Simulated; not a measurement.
Ti₂COS:
```
CELL_PARAMETERS angstrom
      3.10630     0.00000     0.00000
     -1.55315     2.69013     0.00000
      0.00000     0.00000    36.00000
ATOMIC_POSITIONS crystal
  O  0.00000 0.00000 0.43084
  Ti 0.33333 0.66667 0.45498
  C  0.66667 0.33333 0.49179
  Ti 0.00000 0.00000 0.52487
  S  0.33333 0.66667 0.56916
```
Free-standing layer in the xy plane with vacuum along z and no interaction between images.

In-plane strain on the PBE-relaxed layer, atoms relaxed; PBE (plane waves, PAW). The work function is that of the S side; the layer is polar, and the O side has a lower one. Strained cells keep their symmetry and size, so buckling under compression is not allowed; words on stability below refer to the unstrained layer.

```json
[
 {"strain x / y (%)": "-4 / -4", "ΔE (meV/atom)": "48.5", "tension xx (N/m)": "-12.58", "tension yy (N/m)": "-12.58", "thickness (Å)": "5.14", "work function (eV)": "5.69"},
 {"strain x / y (%)": "-2 / -2", "ΔE (meV/atom)": "11.9", "tension xx (N/m)": "-5.82", "tension yy (N/m)": "-5.82", "thickness (Å)": "5.06", "work function (eV)": "5.82"},
 {"strain x / y (%)": "-1 / 0", "ΔE (meV/atom)": "___", "tension xx (N/m)": "___", "tension yy (N/m)": "___", "thickness (Å)": "___", "work function (eV)": "___"},
 {"strain x / y (%)": "0 / 0", "ΔE (meV/atom)": "0.0", "tension xx (N/m)": "0.00", "tension yy (N/m)": "0.00", "thickness (Å)": "4.98", "work function (eV)": "5.92"},
 {"strain x / y (%)": "1 / 0", "ΔE (meV/atom)": "1.1", "tension xx (N/m)": "2.04", "tension yy (N/m)": "0.65", "thickness (Å)": "4.96", "work function (eV)": "5.94"},
 {"strain x / y (%)": "2 / 2", "ΔE (meV/atom)": "11.0", "tension xx (N/m)": "5.03", "tension yy (N/m)": "5.03", "thickness (Å)": "4.90", "work function (eV)": "5.99"},
 {"strain x / y (%)": "4 / 4", "ΔE (meV/atom)": "___", "tension xx (N/m)": "___", "tension yy (N/m)": "___", "thickness (Å)": "___", "work function (eV)": "___"}
]
```

Problem. Some entries are withheld; supply them.

Solution. 
- 4 / 4, ΔE (meV/atom): 42.4
- 4 / 4, tension xx (N/m): 9.42
- 4 / 4, tension yy (N/m): 9.42
- 4 / 4, thickness (Å): 4.83
- 4 / 4, work function (eV): 6.02
- -1 / 0, ΔE (meV/atom): 1.1
- -1 / 0, tension xx (N/m): -2.20
- -1 / 0, tension yy (N/m): -0.67
- -1 / 0, thickness (Å): 5.00
- -1 / 0, work function (eV): 5.90

Space group P3m1 (Janus MXene-type). The layer was typed in or built on a layer type; whether it exists free-standing was not checked. Symmetry was held in the PBE relaxation; its stability against distortions is not shown here. No spin polarisation was allowed.

Potentials: the later of the program's two PAW sets.
